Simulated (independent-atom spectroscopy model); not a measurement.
Simulated: specular X-ray reflectivity by Parratt recursion with Névot-Croce roughness and Henke factors; no beam divergence or background; θ is the grazing angle of incidence, not 2θ. Photon energy 8047.8 eV (λ = 1.5406 Å).

Question: A film of PbS lies on MgO (density 3.58 g/cm³, roughness 0.8 nm). What thickness, density and surface roughness give this curve?

```
θ (°)  log₁₀ R
  0.1    -0.03
 0.15    -0.04
  0.2    -0.06
 0.25    -0.09
  0.3    -0.17
 0.35    -0.36
  0.4    -0.87
 0.45    -1.69
  0.5    -1.61
 0.55    -1.66
  0.6    -2.03
 0.65    -2.63
  0.7    -2.70
 0.75    -2.53
  0.8    -2.62
 0.85    -2.96
  0.9    -3.50
 0.95    -3.55
    1    -3.35
 1.05    -3.37
  1.1    -3.64
 1.15    -4.13
  1.2    -4.39
 1.25    -4.16
  1.3    -4.10
 1.35    -4.27
  1.4    -4.67
 1.45    -5.15
  1.5    -5.03
 1.55    -4.87
  1.6    -4.94
 1.65    -5.23
  1.7    -5.73
 1.75    -5.94
  1.8    -5.71
 1.85    -5.68
  1.9    -5.86
 1.95    -6.27
    2    -6.75
 2.05    -6.66
  2.1    -6.52
 2.15    -6.59
  2.2    -6.89
 2.25    -7.39
  2.3    -7.66
 2.35    -7.47
  2.4    -7.43
 2.45    -7.62
  2.5    -8.02
 2.55    -8.53
```

Answer: The curve was made with thickness 15.7 nm, density 7.31 g/cm³ and roughness 0.79 nm. In a fit the fringe spacing fixes the thickness, the fringe contrast, and the critical angle where the film's is the higher one, the density, and the decay at high angle the roughness. Three successive clear minima on this grid, from 1.75° to 2.3°, give λ/(2Δsin θ) ≈ 16 nm without a refraction correction.
